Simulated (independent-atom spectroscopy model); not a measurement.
Model calculation of the angle-resolved photoelectron peak ratio of a uniform film on a substrate, with effective attenuation lengths from TPP-2M inelastic mean free paths (nominal band gaps) corrected for elastic scattering by the single-scattering albedo, Dirac-Hartree-Slater cross sections, magic-angle geometry in the dipole approximation. Angles are from the surface normal. Film Si (2.28 g/cm³) on GaAs (5.32 g/cm³), photon energy 9251.7 eV, peaks Si 1s (film) and As 2s (substrate).

Attenuation lengths: 12.2 nm for the film peak in the film, 12.6 nm for the substrate peak in the film and 11.0 nm in the substrate.

Task: The model is R = R∞·[1 − exp(−d/(L_f cos θ))]/exp(−d/(L_s cos θ)), with L_f and L_s the lengths of the film and substrate peaks in the film, and R∞ = 1.688 the ratio of the two bulk signals. How thick is the film?

| emission angle (°) | film/substrate ratio |
| --- | --- |
| 0 | 0.0692 |
| 10 | 0.0703 |
| 20 | 0.0737 |
| 30 | 0.0801 |
| 40 | 0.0909 |
| 45 | 0.0986 |
| 50 | 0.109 |
| 55 | 0.122 |

Result: d = 0.49 nm. At normal emission 1 − exp(−d/L_f) = 0.0394 and exp(−d/L_s) = 0.962, which gives R ≈ 0.0692.
